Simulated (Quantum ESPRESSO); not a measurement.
```
SrTiO3
1.0
    3.95183     0.00000     0.00000
    0.00000     3.95183     0.00000
    0.00000     0.00000     3.83445
Sr Ti O
1 1 3
Direct
  0.00000   0.00000   0.00000
  0.50000   0.50000   0.50000
  0.50000   0.00000   0.50000
  0.00000   0.50000   0.50000
  0.50000   0.50000   0.00000
```
The cell was made here from a computed Materials Project entry: strained by -2 % along the cube axis and by +1 % across it, atoms relaxed (PBE without dispersion, pw.x of a modified build of Quantum ESPRESSO, symmetry kept). The parent is SrTiO3 in Pm-3m. Stability against distortions was not tested. The run has no spin polarisation.

A lattice sum over point charges, one formal value an element (Sr +2, Ti +4, O -2), with no Sternheimer factor, costs far less than a self-consistent run. Taken along the main axis of each site's self-consistent tensor, it gives:

```tsv
site	V along that axis, point charges (a.u.)
Sr (atom 1)	0.000
Ti (atom 2)	-0.015
O1 (atoms 3, 4)	0.201
O2 (atom 5)	0.235
```

**Question.** How do the values of the PAW reconstruction of the field gradient on a scalar-relativistic PBE ground state (Quantum ESPRESSO, JTH datasets) compare?

**Answer.** 
| site | Vzz, PAW (a.u.) | PAW over point charges |
|---|---|---|
| Sr | -0.030 | – |
| Ti | -0.344 | 24 |
| O1 | 0.166 | 0.8 |
| O2 | 0.030 | 0.1 |
  Cores are frozen. Against all-electron runs on small test molecules, this scheme's |Vzz| missed by −2 to +6 % on O. Sr, Ti had no test against all-electron runs.
